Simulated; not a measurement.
WN (space group P-6m2), frozen-phonon scan

WN (space group P-6m2)

```yaml
crystal:
  lattice:
    - [5.65805, 0.00000, 0.00000]
    - [-1.41451, 2.45001, 0.00000]
    - [0.00000, 0.00000, 2.85511]
  atoms:
    - { symbol: N, position: [0.00000, 0.00000, 0.00000] }
    - { symbol: N, position: [0.50000, 0.00000, 0.00000] }
    - { symbol: W, position: [0.16667, 0.66667, 0.50000] }
    - { symbol: W, position: [0.66667, 0.66667, 0.50000] }
```

The atoms are displaced by Q × the pattern below (from a DFPT mode at M = (0.5, 0.0, 0.0), largest move 1; Q in Å), at fixed cell. (q is in reciprocal vectors of the primitive cell; the cell shown is doubled to hold the pattern.)

| atom | x | y | z |
|---|---|---|---|
| N1 | -0.105 | -0.061 | 0.000 |
| N2 | 0.105 | 0.061 | 0.000 |
| W3 | 0.866 | 0.500 | 0.000 |
| W4 | -0.866 | -0.500 | 0.000 |

The numbers are results of LDA (plane waves to 420 eV, PAW, scalar-relativistic), not measurements. k mesh 19×19×16 (Γ-centred), Fermi-Dirac smearing 0.05 eV. The energy includes the smearing's −TS. Compression counts positive. With partly filled bands, energies and forces of such displacements shift with the k mesh and the smearing. Spin-orbit coupling is left out, though W is heavy. The PAW data are the program's earlier set. WN is run without spin polarisation. WN was relaxed with its symmetry unable to fall. ΔE is measured from the undisplaced structure.

| Q (Å) | ΔE (meV/cell) | P (GPa) | −dE/dQ from forces (eV/Å) |
|---|---|---|---|
| -0.100 | 152 | 4.1 | 4.238 |
| -0.083 | 92 | 2.8 | 2.986 |
| -0.067 | 51 | 1.7 | 1.959 |
| -0.050 | 25 | 1.0 | 1.202 |
| -0.033 | 10 | 0.4 | 0.665 |
| -0.017 | 2 | 0.1 | 0.293 |
| 0.000 | 0 | 0.0 | 0.000 |
| 0.017 | 2 | 0.1 | -0.293 |
| 0.033 | 10 | 0.4 | -0.665 |
| 0.050 | 25 | 1.0 | -1.202 |
| 0.067 | 51 | 1.7 | -1.959 |
| 0.083 | 92 | 2.8 | -2.986 |
| 0.100 | 152 | 4.1 | -4.238 |

Summary:

Energy at Q = 0.100 Å: 152 meV/cell
Space group of the distorted cell: Pmm2 (No. 25), lowered from P-6m2
Symmetry of the curve: even: the same for both signs
Shape of the curve: a single well with its minimum at or next to zero displacement
Harmonic wavenumber from the curvature (finite differences): 111 cm⁻¹
Wavenumber by perturbation theory (DFPT, on another k mesh): 114 cm⁻¹

The 13 points together took about 20 core-minutes (a rough figure).

(A displaced cell: forces are minus the slopes of the energy, force constants its curvatures, and phonons follow from these.)
